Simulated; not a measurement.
BeS:
```
BeS
1.0
    3.42332     0.00000     0.00000
   -1.71166     2.96468     0.00000
    0.00000     0.00000     7.74601
Be S
3 3
Direct
  0.00000   0.50000   0.33333
  0.50000   0.50000   0.66667
  0.50000   0.00000   0.00000
  0.00000   0.50000   0.83333
  0.50000   0.50000   0.16667
  0.50000   0.00000   0.50000
```

Relaxed with PBEsol. Special points in fractions of this cell's reciprocal vectors: Γ (0.000, 0.000, 0.000); M (0.500, 0.000, 0.000); K (0.333, 0.333, 0.000); A (0.000, 0.000, 0.500); L (0.500, 0.000, 0.500); H (0.333, 0.333, 0.500).

### Question
List the band energies nearest the valence-band maximum at these points for DFT-PBEsol with PAW potentials.

### Answer
In eV from the valence-band maximum; about four levels below and three above (degenerate sets whole), none deeper than 8.9 eV; points with the same levels are listed once.

```tsv
k	below	above
Γ	-0.68 -0.68 -0.32 0.00	3.91 3.91 4.81
M	-2.28 -2.25 -1.81 -1.69	2.49 2.71 3.71
K	-4.09 -4.09 -2.57 -1.75 -1.75	3.96 4.13 4.13
A	-0.75 -0.47 -0.47 -0.39	3.38 5.07 5.07
L	-2.53 -2.09 -1.68 -1.34	3.06 3.68 3.98
H	-3.35 -3.35 -2.72 -1.30	4.34 4.92 5.89 5.89
```

Space group P6_422. The start of the workflow was typed in or built on a structure type; neither database checked (COD, Materials Project) lists it. COD files the formula under space group No. 216, so this cell is another polymorph or a model. Whether it is the stable phase at ambient conditions was not checked. The cell was relaxed with PBEsol under the symmetry of its start; phonons on a q-mesh show no instability.

Potentials: the earlier of the program's two PAW sets. The files were generated under PBE; for other functionals the program regenerates the frozen cores, and for LDA and PBEsol the local potential too.
